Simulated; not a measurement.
# What DFT gives for LuAl8Fe4

```
Lu Al Fe
1.0
     0.00000    0.00000    5.09252
     4.40468   -4.40468    2.54626
     4.40468    4.40468   -2.54626
Lu Al Fe
1 8 4
Cartesian
  0.0000 0.0000 0.0000
  6.8775 0.0000 2.5463
  4.4047 2.4728 0.0000
  1.9319 0.0000 2.5463
  4.4047 -2.4728 5.0925
  2.9995 0.0000 0.0000
  4.4047 -1.4052 2.5463
  5.8099 0.0000 0.0000
  4.4047 1.4052 2.5463
  2.2023 2.2023 1.2731
  2.2023 -2.2023 3.8194
  2.2023 2.2023 -1.2731
  2.2023 -2.2023 1.2731
```

Single point with PBE, no spin polarisation. Cutoff 420 eV, PAW datasets, 8×8×8 Γ-centred k mesh, fermi-dirac filling (width 0.1 eV).

Task: Metal or insulator?

Result: It is a metal, with about 15 states/eV a cell as the mean within 0.25 eV of the Fermi level, mostly Fe d (80 %).

Task: Which atom feels the largest force, and which way?

Result: The largest is on Al7 (and as large on other atoms): 0.15 eV/Å, components (0.00, -0.15, 0.00). It makes 73° with the line to a nearest neighbour, Fe10 at 2.67 Å.

Task: What is the formation energy?

Result: -0.34 eV an atom against the elements' usual phases (free molecules for gases, crystals otherwise, with no correction for O₂ or N₂), so it is bound against them; other compounds may still compete. Relaxing would lower it.

Task: Describe some of the short contacts.

Result: Fe–Fe at 2.55 Å: least valence density 0.34 e/Å³ and ELF 0.34 there. Both are smooth PAW fields, read partly inside the augmentation spheres.

Origin: a database entry at a rescaled volume. Caveats: no spin polarisation, so a magnetic state may lie lower.

The run behind this (13 atoms in its input) took 4.9 min (wall time) on one thread of Arm Neoverse V1. Launch command: `dft run input.yaml --threads 1 --pin off --max-ram 2560MiB --backend cpu --events-out ev --progress --plain --runs-dir out`. The host was shared with other jobs. The program was a development build.
